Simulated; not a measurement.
An input:

Input:
```yaml
crystal:
  lattice:
    - [4.0052451283, 0.0, 0.0]
    - [-2.0026225642, 3.4686440295, 0.0]
    - [0.0, 0.0, 4.8549739078]
  atoms:
    - { symbol: Al, position: [0.0, 0.0, 0.0] }
    - { symbol: Al, position: [0.3333333333, 0.6666666667, 0.6476701106] }
    - { symbol: Al, position: [0.6666666667, 0.3333333333, 0.3523298894] }
    - { symbol: Ni, position: [0.3333333333, 0.6666666667, 0.145619094] }
    - { symbol: Ni, position: [0.6666666667, 0.3333333333, 0.854380906] }
kpoints:
  mp_grid: { grid: [12, 12, 9] }
  band_path:
    path:
      - [[0.0, 0.0, 0.0], [0.5, 0.0, 0.0], [0.3333333333, 0.3333333333, 0.0], [0.0, 0.0, 0.0], [0.0, 0.0, 0.5], [0.5, 0.0, 0.5], [0.3333333333, 0.3333333333, 0.5], [0.0, 0.0, 0.5]]  # Γ-M-K-Γ-A-L-H-A
      - [[0.5, 0.0, 0.5], [0.5, 0.0, 0.0]]  # L-M
      - [[0.3333333333, 0.3333333333, 0.5], [0.3333333333, 0.3333333333, 0.0]]  # H-K
    npoints: 12
basis: { xc_grid: 2 }
hamiltonian:
  xc: pbesol
  pseudopotentials: { kind: paw }
scf:
  n_extra_bands: 10
  convergence: { dr2_threshold: 0.0000000001 }
  occupations: { method: gaussian, width: 0.1 }
checkpoint: { write: metal.run }
output:
  forces: true
  stress: true
  eigenvalues: true
  cutoff_correction: 700 eV
  dos:
    e_range: [-15.0, 12.0]
    de: 0.05
    nscf_kmesh: { grid: [18, 18, 13] }
    projected: { site_lists: { cell: [Al, Ni] } }
```

How many symmetry operations and irreducible k-points will the run report?

12 operations, 143 of 1296 k-points.

With a cutoff of 420 eV, how many plane waves at Γ?

1325.

It took about 80 core-seconds (a rough figure) on shared server cores.

Space group P-3m1 (La2O3 or Ni2Al3 type). The workflow started from a Materials Project entry (that database holds measured and hypothetical structures alike); the Crystallography Open Database copy checked does not list it. Its standing as an ambient phase is unchecked. The cell was relaxed with PBEsol under the symmetry of its start; of distortions, only those at the zone centre were tested. No spin polarisation was allowed.

Potentials: the later of the program's two PAW sets.

The program is a plane-wave DFT code.
